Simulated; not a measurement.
AgSnF6 in space group P-1 (No. 2; Pearson symbol aP8) at seven volumes, DFT-r²SCAN with PAW potentials, shape and atoms relaxed at each. One row is withheld.

| V (Å³/atom) | P (GPa) | gap on the k-mesh (eV) |
|---|---|---|
| 13.223 | 3.39 | 0.89 |
| 13.659 | 1.85 | 0.89 |
| 14.095 | 0.75 | 0.90 |
| 14.531 | 0.00 | 0.90 |
| 14.967 | ? | ? |
| 15.403 | -0.77 | 0.87 |
| 15.839 | -0.97 | 0.84 |

Q: Fit the shown pressures and predict the withheld one.

A: P = (3/2)B₀(x^(7/2) − x^(5/2))[1 + (3/4)(B′ − 4)(x − 1)] with x = (V₀/V)^(2/3). Least squares on the six rows gives V₀ = 14.530 Å³/atom, B₀ = 20.7 GPa, B′ = 12.88. At V = 14.967, x = 0.9804 and P = -0.50 GPa. The run itself gave -0.46 GPa.

Q: Do the same for the gap.

A: A parabola in y = ln(V/V₀) gives E_g = 0.90 + (-0.3)y + (-4)y² eV; at y = 0.0296 the fit with unrounded coefficients gives 0.88 eV. The run gave 0.88 eV.

The first step of the workflow began from a Materials Project structure, measured or hypothetical; the Crystallography Open Database files this formula in space group No. 2, but the cells were not matched. Its standing as an ambient phase is unchecked. Symmetry was held in the r²SCAN relaxation; whether a distortion lowers the energy is not shown. The final state is ferromagnetic, chosen from 3 collinear starts compared on coarse meshes (ties went to the first, and starts can fall back to one state), not a proven ground state. Other orbital occupations within this spin state were not tried. No Hubbard U is applied. Spin–orbit coupling is left out wherever it is not named.

Potentials: the later of the program's two PAW sets.
